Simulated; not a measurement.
GaN (zinc blende, F-43m) at seven volumes, plane-wave PAW PBEsol, scaled uniformly. One row is withheld.

```json
[
 {"V (Å³/atom)": "10.354", "P (GPa)": "21.75", "gap on the k-mesh (eV)": "2.30"},
 {"V (Å³/atom)": "10.695", "P (GPa)": "?", "gap on the k-mesh (eV)": "?"},
 {"V (Å³/atom)": "11.037", "P (GPa)": "6.11", "gap on the k-mesh (eV)": "1.90"},
 {"V (Å³/atom)": "11.378", "P (GPa)": "-0.01", "gap on the k-mesh (eV)": "1.70"},
 {"V (Å³/atom)": "11.720", "P (GPa)": "-5.21", "gap on the k-mesh (eV)": "1.52"},
 {"V (Å³/atom)": "12.061", "P (GPa)": "-9.63", "gap on the k-mesh (eV)": "1.33"},
 {"V (Å³/atom)": "12.402", "P (GPa)": "-13.39", "gap on the k-mesh (eV)": "1.16"}
]
```

### Question
Fit the shown pressures and predict the withheld one.

### Answer
P = (3/2)B₀(x^(7/2) − x^(5/2))[1 + (3/4)(B′ − 4)(x − 1)] with x = (V₀/V)^(2/3). Least squares on the six rows gives V₀ = 11.378 Å³/atom, B₀ = 188 GPa, B′ = 4.38. At V = 10.695, x = 1.0421 and P = 13.33 GPa. The run itself gave 13.30 GPa.

### Question
Do the same for the gap.

### Answer
A parabola in y = ln(V/V₀) gives E_g = 1.70 + (-6.3)y + (0)y² eV; at y = -0.0619 that is 2.10 eV. The run gave 2.10 eV.

The PBEsol relaxation kept the symmetry of its start. Spin–orbit coupling is left out wherever it is not named.

Potentials: the earlier of the program's two PAW sets. The files were generated under PBE; for other functionals the program regenerates the frozen cores, and for LDA and PBEsol the local potential too.
